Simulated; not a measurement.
LiNbO2:
```yaml
crystal:
  lattice:
    - [2.89208, 0.00000, 0.00000]
    - [-1.44604, 2.50461, 0.00000]
    - [0.00000, 0.00000, 10.39264]
  atoms:
    - { symbol: Li, position: [0.00000, 0.00000, 0.00000] }
    - { symbol: Li, position: [0.00000, 0.00000, 0.50000] }
    - { symbol: Nb, position: [0.33333, 0.66667, 0.75000] }
    - { symbol: Nb, position: [0.66667, 0.33333, 0.25000] }
    - { symbol: O, position: [0.33333, 0.66667, 0.12338] }
    - { symbol: O, position: [0.66667, 0.33333, 0.87662] }
    - { symbol: O, position: [0.66667, 0.33333, 0.62338] }
    - { symbol: O, position: [0.33333, 0.66667, 0.37662] }
```

Relaxed with PBEsol. Special points in fractions of this cell's reciprocal vectors: Γ (0.000, 0.000, 0.000); M (0.500, 0.000, 0.000); K (0.333, 0.333, 0.000); A (0.000, 0.000, 0.500); L (0.500, 0.000, 0.500); H (0.333, 0.333, 0.500).

Problem. List the band energies nearest the valence-band maximum at these points for the unnamed program at the PBEsol with spin–orbit coupling level (PAW).

Solution. In eV from the valence-band maximum; about four levels below and three above (degenerate sets whole), none deeper than 8.9 eV; points with the same levels are listed once.

```
k                    below                above
-  -----------------------  -------------------
Γ    -0.44 -0.44 0.00 0.00  1.61 1.61 1.70 1.70
M  -1.30 -1.30 -1.00 -1.00  2.62 2.62 3.44 3.44
K  -0.65 -0.65 -0.58 -0.58  2.13 2.13 2.13 2.13
A  -0.17 -0.17 -0.17 -0.17  1.66 1.66 1.66 1.66
L  -1.15 -1.15 -1.15 -1.15  2.96 2.96 2.96 2.96
H  -0.65 -0.65 -0.59 -0.59  2.14 2.14 2.14 2.14
```

Space group P6_3/mmc. The workflow started from a Materials Project entry (that database holds measured and hypothetical structures alike); the Crystallography Open Database files this formula in space group No. 194, but the cells were not matched. Whether it is the stable phase at ambient conditions was not checked. The cell was relaxed with PBEsol under the symmetry of its start; whether a distortion lowers the energy is not shown. The run is not spin-polarised.

Potentials: the later of the program's two PAW sets.
